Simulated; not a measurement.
The relaxed structure here is a generated cell of BaTe2: the first start was made by placing the elements on the sites of a structure type, and the end was not matched to a known phase here, so it may be hypothetical.

One stationary structure of BaTe$_{2}$. Space group Fd-3m (No. 227), AFLOW prototype AB2_cF48_227_c_e (as in Ti2C). Calculation: PBE (plane waves to 420 eV, PAW, scalar-relativistic).

```xyz
12
Lattice="0.0000 6.2957 6.2957 6.2957 0.0000 6.2957 6.2957 6.2957 0.0000" Properties=species:S:1:pos:R:3 pbc="T T T"
Ba     7.8696     7.8696     7.8696
Ba     7.8696     4.7218     4.7218
Ba     4.7218     7.8696     4.7218
Ba     4.7218     4.7218     7.8696
Te    11.3297    11.3297    11.3297
Te    11.3297     7.5574     7.5574
Te     7.5574    11.3297     7.5574
Te     7.5574     7.5574    11.3297
Te     4.4096     4.4096     4.4096
Te     4.4096     8.1818     8.1818
Te     8.1818     4.4096     8.1818
Te     8.1818     8.1818     4.4096
```

```json
{
 "volume_per_atom": "41.59 Å³",
 "band_gap": "zero (metallic)",
 "Density of states at the Fermi level": "about 2.2 states/eV/atom (0.05 eV Fermi–Dirac broadening, 5×5×5 k-mesh)",
 "shortest_distances": "Ba–Te 3.49 Å; Te–Te 3.57 Å",
 "k-mesh": "5×5×5"
}
```

Band energies at high-symmetry points (eV from the Fermi level; labels of this space group; no spin-orbit coupling), from −5 eV up to 4.1 eV:

```
point                                                                                                                                                                                energies
-----  --------------------------------------------------------------------------------------------------------------------------------------------------------------------------------------
Γ        -3.32 -2.84 -2.84 -2.84 -2.57 -1.94 -1.94 -1.01 -1.01 -1.01 -0.66 -0.66 -0.61 -0.61 -0.61 -0.23 -0.23 -0.23 -0.18 -0.18 -0.18 0.65 0.65 0.65 0.83 1.91 1.91 3.00 3.00 3.00 3.77 3.96
X         -2.84 -2.84 -2.40 -2.40 -1.91 -1.91 -1.60 -1.60 -1.54 -1.54 -1.38 -1.38 -0.70 -0.70 -0.47 -0.47 -0.46 -0.46 -0.09 -0.09 0.12 0.12 0.13 0.13 2.05 2.05 3.01 3.01 3.76 3.76 3.95 3.95
U        -2.87 -2.78 -2.35 -2.32 -1.92 -1.86 -1.86 -1.83 -1.61 -1.53 -1.43 -1.27 -0.77 -0.49 -0.47 -0.39 -0.39 -0.29 -0.22 -0.11 -0.04 0.10 0.19 0.21 2.21 2.32 2.81 3.04 3.27 3.53 3.95 4.05
K        -2.87 -2.78 -2.35 -2.32 -1.92 -1.86 -1.86 -1.83 -1.61 -1.53 -1.43 -1.27 -0.77 -0.49 -0.47 -0.39 -0.39 -0.29 -0.22 -0.11 -0.04 0.10 0.19 0.21 2.21 2.32 2.81 3.04 3.27 3.53 3.95 4.05
L      -2.95 -2.78 -2.24 -2.24 -2.16 -2.16 -1.99 -1.86 -1.60 -1.60 -1.13 -1.12 -1.12 -0.63 -0.39 -0.39 -0.12 -0.12 0.08 0.11 0.11 0.21 0.21 0.31 1.82 2.75 2.77 2.77 3.01 3.32 3.32 3.85 3.85
W         -2.81 -2.81 -2.33 -2.33 -1.94 -1.94 -1.72 -1.72 -1.62 -1.62 -1.41 -1.41 -0.59 -0.59 -0.54 -0.54 -0.23 -0.23 -0.15 -0.15 0.06 0.06 0.09 0.09 2.41 2.41 2.79 2.79 3.43 3.43 4.06 4.06
```

The run was done without spin polarisation, so magnetic states were not tried.

The run could not lose the symmetry of its start, so the end can be a saddle point.
